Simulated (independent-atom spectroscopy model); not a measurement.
Photoelectron survey of Y₃Si₂Rh₂

Material: Y₃Si₂Rh₂, density 6.175 g/cm³ (from a DFT-relaxed cell). Simulated without chemical shifts from Dirac-Slater cross sections, dipole angular factors and TPP-2M paths; analyser transmission is flat. The TPP-2M gap parameter is set to 0, which shortens the paths if the solid is an insulator. Listed are full shells bound by more than 14 eV, with kinetic energy above 150 eV and area above 1 % of the strongest (a doublet is listed only if both partners pass the cuts on binding and kinetic energy, and then whole if its stronger partner passes 1 %); Auger lines and the 2s levels of N, O and F are left out, and shallow levels are bands in real solids.

Conditions: photon energy 1486.7 eV, 54.7° between source and analyser.

Peaks as binding energy (eV) (assignment, relative intensity): 23.1 (Y 4p3/2, 12.9), 24.4 (Y 4p1/2, 6.7), 43.8 (Y 4s, 7.0), 47.3 (Rh 4p3/2, 16.3), 50.5 (Rh 4p1/2, 8.4), 81.4 (Rh 4s, 7.8), 99.2 (Si 2p3/2, 7.4), 99.8 (Si 2p1/2, 3.8), 149.7 (Si 2s, 12.8), 155.8 (Y 3d5/2, 70.1), 157.7 (Y 3d3/2, 48.2), 298.8 (Y 3p3/2, 87.2), 307.2 (Rh 3d5/2, 100.0), 310.6 (Y 3p1/2, 44.5), 311.9 (Rh 3d3/2, 68.8), 392.0 (Y 3s, 34.6), 496.5 (Rh 3p3/2, 77.4), 521.3 (Rh 3p1/2, 38.3), 628.1 (Rh 3s, 26.5).

Q: How do the shares of the listed intensity compare with the atomic fractions?

A: Rh: 50.6 % of the intensity, 28.6 % of the atoms; Y: 45.9 % of the intensity, 42.9 % of the atoms; Si: 3.5 % of the intensity, 28.6 % of the atoms. Subshell cross sections and mean free paths differ from peak to peak.
